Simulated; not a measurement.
MgHgO2, ordered on the zincblende lattice (P-4m2) with 4 atoms a cell, relaxed with r2SCAN, was run in a PAW code under altered settings. All numbers are computed, without spin polarisation but where a row says otherwise.

```
CELL_PARAMETERS angstrom
3.38785 0.00000 0.00000
0.00000 3.38785 0.00000
0.00000 0.00000 5.03950
ATOMIC_POSITIONS crystal
Mg 0.00000 0.00000 0.00000
O 0.00000 0.50000 0.20232
Hg 0.50000 0.50000 0.50000
O 0.50000 0.00000 0.79768
```

The base run's other keys:
```yaml
kpoints:
  mp_grid: { grid: [4, 4, 2] }
hamiltonian:
  xc: hse06
scf:
  occupations: { method: fermi_dirac, width: 0.02 }
  n_extra_bands: 5
```

It takes 28 iterations with 1109 plane waves at 420 eV and 12 k points, and leaves a mean stress of -0.50 GPa. The gap over this mesh is 1.228 eV. It ran on 4 threads of Arm Neoverse V1, on a shared host.

Outcomes, with energy and stress as changes against the base:
```
                                               setting    outcome  ΔF (meV/atom)  Δ mean stress (GPa)  gap on the mesh (eV)  iterations  wall time
             PBE hybrid, exx coeff 0.15, omega 0.1 1/Å  converged              –                 +1.6                 0.906          26      9.6 s
              PBE hybrid, exx coeff 0.4, omega 0.3 1/Å  converged              –                 -2.1                 1.693          31       11 s
hamiltonian.pseudopotentials: nc (cutoff then 1240 eV)  converged              –                 +0.7                 1.181          25       69 s
                            hamiltonian.dispersion: d2    refused              –                    –                     –           –     0.01 s
```
A dash marks a value that wasn't obtained or can't be compared. Stress is positive in compression. The base took 10 s. The base's mesh is coarse for a hybrid, so its own values aren't converged.

- PBE hybrid, exx coeff 0.15, omega 0.1 1/Å. That is 15 % exact exchange, screened with ω = 0.1 1/Å, against HSE06's 25 % screened at 0.208 1/Å. The mean stress moves by +1.6 GPa and the gap on the mesh by -0.322 eV (to 0.906). Totals of different functionals aren't comparable. The program warns that on this mesh the truncation of the exchange isn't bounded, so part of the change can be an error of the mesh.
- PBE hybrid, exx coeff 0.4, omega 0.3 1/Å. That is 40 % exact exchange, screened with ω = 0.3 1/Å, against HSE06's 25 % screened at 0.208 1/Å. The mean stress moves by -2.1 GPa and the gap on the mesh by +0.465 eV (to 1.693). Totals of different functionals aren't comparable.
- hamiltonian.pseudopotentials: nc. Another set of potentials replaces the default one; the cutoff becomes 1240 eV and the cell holds 42 electrons (base 42). The mean stress moves by +0.7 GPa and the gap on the mesh by -0.047 eV (to 1.181). Totals and absolute levels hang on the potentials; gap and stress can be compared.
- hamiltonian.dispersion: d2. The program doesn't start. Error: YAML parse error: line 15 column 15: hamiltonian.dispersion: `d2` is not `none`, `rvv10`, `d3bj`, `d3bjatm`, `d4` or a map `{method: …, s8: …, a1: …, a2_bohr: …}` (numbers without units, a2 in bohr) or `{method: …, functional: …}`

Spin-orbit coupling is left out; in compounds of Pb, Bi, Tl or Hg it can lower a gap by up to about 1 eV, split its edges or invert the bands.

The stress of a hybrid is loosely converged in these runs.

The meshes of the hybrids are coarse, so their gaps aren't converged to the digits shown.
